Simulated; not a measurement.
How much energy warms a nanoscale cell?

Screening note. The energy that a pulse needs to warm a small volume, and the thermal time constant, scale with heat capacity per volume.

The reference row is MgO. A cube of 50 nm edge is warmed by 50 K from 300 K, with the heat capacity held at its 300 K value. All rows have a gap.

Methods, by column: C_V, highest phonon, zero-point energy, vibrational entropy: LDA, harmonic phonons over the whole zone; volume per atom: LDA, relaxed cell.

Definitions used: share of the Dulong–Petit value = C_V/24.94; C per volume = C_V/(0.6022 V); energy = C per volume × edge³ × ΔT, with 1 nm³ = 10⁻²¹ cm³.

| crystal | C_V at 300 K (J/(K·mol of atoms)) | V (Å³/atom) | highest phonon (cm⁻¹) | zero-point energy (meV/atom) | vibrational entropy at 300 K (J/(K·mol of atoms)) | share of 3R (%) | C per volume (J/(K·cm³)) | energy (fJ) |
|---|---|---|---|---|---|---|---|---|
| MgSe (rock salt) | 23.5 | 19.59 | 334 | 32 | 32.8 | 94 | 1.992 | 12 |
| MgO (rock salt), reference | 18.3 | 8.99 | 715 | 75 | 13.4 | 73 | 3.380 | 21 |
| KF (rock salt) | 23.3 | 17.20 | 339 | 33 | 31.4 | 93 | 2.250 | 14 |
| KBr (rock salt) | 24.4 | 32.33 | 172 | 18 | 46.0 | 98 | 1.253 | 7.8 |
| CaO (rock salt) | 20.8 | 13.04 | 569 | 56 | 19.5 | 83 | 2.649 | 17 |
| Na2S (anti-fluorite) | 23.4 | 21.68 | 296 | 33 | 31.0 | 94 | 1.792 | 11 |
| LiF (rock salt) | 19.7 | 7.47 | 668 | 65 | 16.5 | 79 | 4.379 | 27 |

Runs started from generated or typed cells of the structure named: MgSe; MgO. Spin–orbit coupling is left out unless named.

The steps for MgSe:

share of 3R: 100 × 23.5/24.94 = 94 %; heat capacity per volume: 23.5/(0.6022 × 19.59) = 1.992 J/(K·cm³); energy: 1.992 × 50³ × 50 × 10⁻⁶ = 12 fJ.

For MgO, step by step:

- share of 3R: 100 × 18.3/24.94 = 73 %
- heat capacity per volume: 18.3/(0.6022 × 8.99) = 3.380 J/(K·cm³)
- energy: 3.380 × 50³ × 50 × 10⁻⁶ = 21 fJ

In order of heat capacity per volume, lowest first: KBr (1.253 ± 0.067), Na2S (1.792 ± 0.097), MgSe (1.992 ± 0.11), KF (2.250 ± 0.12), CaO (2.649 ± 0.14), MgO (3.380 ± 0.18), LiF (4.379 ± 0.24). The ± follows from allowances picked for this note (C_V 2 %, volume per atom 4 %, 3 % for the model), carried to first order and added in quadrature; ≈ joins neighbours closer than their two ± added in quadrature. 5 of the 6 others clearly beat the reference on this figure.

Share of 3R falls with zero-point energy in these rows (rank correlation −0.97 over 7 rows). The usual reason: stiff, high-frequency modes are frozen out at room temperature. Heat capacity per volume falls with volume per atom in these rows (rank correlation −1.00 over 7 rows). The usual reason: near the classical limit every atom holds 3k_B, so the number of atoms per volume decides.

Constant-volume harmonic values; C_P is higher, by little in stiff crystals and by several percent in soft ones. Where several phases of a formula are at hand, those over 0.1 eV/atom above the lowest were not drawn (by r²SCAN where it compared them, else by the largest value; a layered or molecular lowest phase counts only with a dispersion term); other phases could lie lower still. Rows are perfect crystals in the structures named, stable or not; films, defects and interfaces will differ. The rows are a sample and no shortlist: familiar crystals first, some related and some not, whatever their agreement with measurement; tables with many equal figures were not kept. Limits of the draw: crystals with a gap; no unfamiliar magnets, and cubic perovskites only if shown or known to be stable. As a rule kept out of such tables: 4f compounds, open-shell compounds run without a Hubbard term, cells found unstable in the tests at hand, cells close to a higher symmetry, and runs set to a pressure or over 12 % in volume from the crystal's fullest run.
